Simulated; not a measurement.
Relaxed-ion elastic tensor of Cs₂O in space group R-3m (No. 166; Cs on 6c, O on 3a) in GPa (Voigt order), DFT-PBEsol with PAW potentials; density 4.62 g/cm³, 33.78 Å³ per atom.

|  | 1 | 2 | 3 | 4 | 5 | 6 |
|---|---|---|---|---|---|---|
| 1 | 22.6 | 7.3 | 1.9 | -0.3 | 0.0 | 0.0 |
| 2 | 7.3 | 22.6 | 1.9 | 0.3 | 0.0 | 0.0 |
| 3 | 1.9 | 1.9 | 4.5 | 0.0 | 0.0 | 0.0 |
| 4 | -0.3 | 0.3 | 0.0 | 0.9 | 0.0 | 0.0 |
| 5 | 0.0 | 0.0 | 0.0 | 0.0 | 0.9 | -0.3 |
| 6 | 0.0 | 0.0 | 0.0 | 0.0 | -0.3 | 7.6 |

Question: Is the crystal mechanically stable?

Answer: Yes: the smallest eigenvalue of C is 0.9 GPa.

Question: Work out the Voigt, Reuss and Hill averages.

Answer: K_V = 8.0, K_R = 4.1, K_H = 6.0; G_V = 4.4, G_R = 1.7, G_H = 3.1 GPa.

Question: Give Young's modulus, Poisson's ratio, Pugh's ratio and the universal anisotropy index.

Answer: E = 9KG/(3K + G) = 7.9 GPa; ν = 0.28; K/G = 1.95 (ductile by the Pugh limit of 1.75); A_U = 5G_V/G_R + K_V/K_R − 6 = 8.68.

Question: Estimate the sound speeds and the Debye temperature.

Answer: v_l = √((K + 4G/3)/ρ) = 1480 m/s, v_t = √(G/ρ) = 819 m/s, mean 913 m/s; Θ = (h/k)(3n/4πV)^(1/3) v_m = 84.1 K.

Question: Solve the Christoffel equation for the three sound speeds along x, y, z.

Answer: Eigenvalues of C_ijkl n_j n_l equal ρv². In km/s, slowest first: x 0.44, 1.28, 2.21; y 0.44, 1.28, 2.21; z 0.44, 0.44, 0.99.

Question: How much does each axis shrink under pressure?

Answer: Linear compressibilities β_i = Σ_j S_ij (j = 1 to 3): x 20, y 20, z 200 per TPa.

Its axis ratio c/a = 5.06 departs by over 6 % from that of the usual cell of this phase: another minimum, or an error of the functional. Symmetry was held in the PBEsol relaxation; its stability against distortions is not shown here. Spin–orbit coupling is left out wherever it is not named.

Potentials: the later of the program's two PAW sets.
